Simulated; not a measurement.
Zr3O:
```xyz
8
Lattice="2.8286 1.6331 5.1934 -2.8286 1.6331 5.1934 0.0000 -3.2661 5.1934" Properties=species:S:1:pos:R:3 pbc="T T T"
Zr    -0.8943     1.6331     9.0884
Zr     0.8943    -1.6331     6.4917
Zr    -0.9671    -1.5910     9.0884
Zr     0.9671     1.5910     6.4917
Zr     1.8614    -0.0421     9.0884
Zr    -1.8614     0.0421     6.4917
O      0.0000     0.0000     0.0000
O      0.0000     0.0000     7.7901
```

Relaxed with r²SCAN. Special points in fractions of this cell's reciprocal vectors: Γ (0.000, 0.000, 0.000); T (0.500, 0.500, 0.500); H2 (0.767, 0.233, 0.500); H0 (0.500, -0.233, 0.233); L (0.500, 0.000, 0.000); S0 (0.366, -0.366, 0.000); S2 (0.634, 0.000, 0.366); F (0.500, 0.000, 0.500).

Problem. List the band energies nearest the Fermi level at these points for r²SCAN in a plane-wave PAW code.

Solution. In eV from the Fermi level; about four levels below and three above (degenerate sets whole), none deeper than 8.9 eV; points with the same levels are listed once.

| k | below | above |
|---|---|---|
| Γ | -0.36 -0.36 -0.24 -0.24 | 0.10 0.44 0.44 |
| T | -1.31 -1.31 -1.31 -1.31 -0.10 -0.10 | 0.37 0.37 0.37 0.37 |
| H2 | -1.05 -1.05 -0.75 -0.75 | 0.43 0.43 1.16 1.16 |
| L | -1.03 -1.03 -0.62 -0.62 | 0.80 0.80 1.14 1.14 |
| S0 | -1.44 -1.00 -0.79 -0.44 | 0.35 0.53 1.13 |
| F | -1.06 -0.93 -0.23 -0.16 | 0.67 0.97 1.12 |

Space group R-3c. The workflow started from a Materials Project entry (that database holds measured and hypothetical structures alike); the Crystallography Open Database files this formula in space group No. 167, but the cells were not matched. Its standing as an ambient phase is unchecked. Symmetry was held in the r²SCAN relaxation; its stability against distortions is not shown here. No spin polarisation was allowed. Scalar-relativistic: spin–orbit coupling is off unless named, which matters more the heavier the elements.

Potentials: the earlier of the program's two PAW sets. The files were generated under PBE; for other functionals the program regenerates the frozen cores, and for LDA and PBEsol the local potential too.
